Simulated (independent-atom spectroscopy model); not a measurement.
Calculated: specular X-ray reflectivity by Parratt recursion with Névot-Croce roughness and Henke factors; no beam divergence or background; θ is the grazing angle of incidence, not 2θ. Photon energy 8047.8 eV (λ = 1.5406 Å).

Q: A film of BN lies on Si (density 2.33 g/cm³, roughness 0.63 nm). What thickness, density and surface roughness give this curve?

| θ (°) | log₁₀ R |
| --- | --- |
| 0.07 | 0.00 |
| 0.09 | 0.00 |
| 0.11 | 0.00 |
| 0.13 | 0.00 |
| 0.15 | 0.00 |
| 0.17 | 0.00 |
| 0.19 | 0.00 |
| 0.21 | -0.03 |
| 0.23 | -0.44 |
| 0.25 | -1.34 |
| 0.27 | -1.39 |
| 0.29 | -1.33 |
| 0.31 | -1.69 |
| 0.33 | -2.08 |
| 0.35 | -1.93 |
| 0.37 | -1.93 |
| 0.39 | -2.19 |
| 0.41 | -2.52 |
| 0.43 | -2.46 |
| 0.45 | -2.36 |
| 0.47 | -2.49 |
| 0.49 | -2.79 |
| 0.51 | -2.92 |
| 0.53 | -2.79 |
| 0.55 | -2.77 |
| 0.57 | -2.94 |
| 0.59 | -3.22 |
| 0.61 | -3.23 |
| 0.63 | -3.10 |
| 0.65 | -3.12 |
| 0.67 | -3.32 |
| 0.69 | -3.55 |
| 0.71 | -3.50 |
| 0.73 | -3.38 |
| 0.75 | -3.43 |
| 0.77 | -3.63 |
| 0.79 | -3.83 |
| 0.81 | -3.75 |
| 0.83 | -3.65 |
| 0.85 | -3.70 |
| 0.87 | -3.91 |
| 0.89 | -4.08 |
| 0.91 | -3.99 |
| 0.93 | -3.89 |
| 0.95 | -3.95 |
| 0.97 | -4.16 |
| 0.99 | -4.31 |
| 1.01 | -4.21 |
| 1.03 | -4.12 |
| 1.05 | -4.19 |

A: The curve was made with thickness 43.5 nm, density 2.07 g/cm³ and roughness 0.53 nm. In a fit the fringe spacing fixes the thickness, the fringe contrast the density (the film is lighter than the substrate, whose critical angle can dominate), and the decay at high angle the roughness. Three successive clear minima on this grid, from 0.79° to 0.99°, give λ/(2Δsin θ) ≈ 44 nm without a refraction correction.
